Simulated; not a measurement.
MgTe (wurtzite, P6_3mc) under volume change, the unnamed program at the PBEsol level (PAW), shape and atoms relaxed at each volume.

```csv
V (Å³/atom),E − E(relaxed) (meV/atom),P (GPa),gap on the k-mesh (eV)
30.376,35.9,4.15,2.82
31.378,15.1,2.54,2.67
32.379,?,?,?
33.381,0.0,0.00,2.39
34.382,?,?,?
35.384,12.3,-1.87,2.14
36.385,26.3,-2.60,2.02
```

Problem. Fill in the missing entries.

Solution. 
- 34.382, E − E(relaxed) (meV/atom): 3.2
- 34.382, P (GPa): -1.00
- 34.382, gap on the k-mesh (eV): 2.26
- 32.379, E − E(relaxed) (meV/atom): 3.6
- 32.379, P (GPa): 1.17
- 32.379, gap on the k-mesh (eV): 2.52

Problem. What does a third-order Birch–Murnaghan fit give for V₀, B₀ and B′?

Solution. V₀ = 33.38 Å³/atom, B₀ = 36.1 GPa, B′ = 4.1.

Problem. How does the gap respond to pressure near equilibrium?

Solution. dE_g/d ln V ≈ -4.4 eV, so dE_g/dP = −(dE_g/d ln V)/B₀ ≈ 120 meV/GPa (for the gap sampled on this mesh).

The cell was relaxed with PBEsol under the symmetry of its start. Spin–orbit coupling is left out wherever it is not named.

Potentials: the later of the program's two PAW sets.
